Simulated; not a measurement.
Te$_{2}$Pd:
Space group P-3m1 (No. 164); a = b = 4.104 Å, c = 5.202 Å, α = β = 90.00°, γ = 120.00°

| atom | site | symmetry | x | y | z |
|---|---|---|---|---|---|
| Te | 2d | 3m. | 0.3333 | 0.6667 | 0.2627 |
| Pd | 1a | -3m. | 0.0000 | 0.0000 | 0.0000 |

This is the PBE-relaxed structure.

### Question
All from the unnamed program at the PBE level (PAW), unless another level is named. Give the electronic character.

### Answer
metallic (no gap).

### Question
Predict the formation energy from the elements (no fitted shifts).

### Answer
-0.33 eV/atom.

### Question
Next, the density of states at the Fermi level?

### Answer
0.48 states/eV per atom (mean over ±0.08 eV).

The workflow started from a Materials Project entry (that database holds measured and hypothetical structures alike); the Crystallography Open Database files this formula in space group No. 164, but the cells were not matched. Its standing as an ambient phase is unchecked. The cell was relaxed with PBE under the symmetry of its start; whether a distortion lowers the energy is not shown. No spin polarisation was allowed. The references are the lowest solids computed at this level, not always the standard phases. Spin–orbit coupling is left out wherever it is not named.

Potentials: the earlier of the program's two PAW sets.
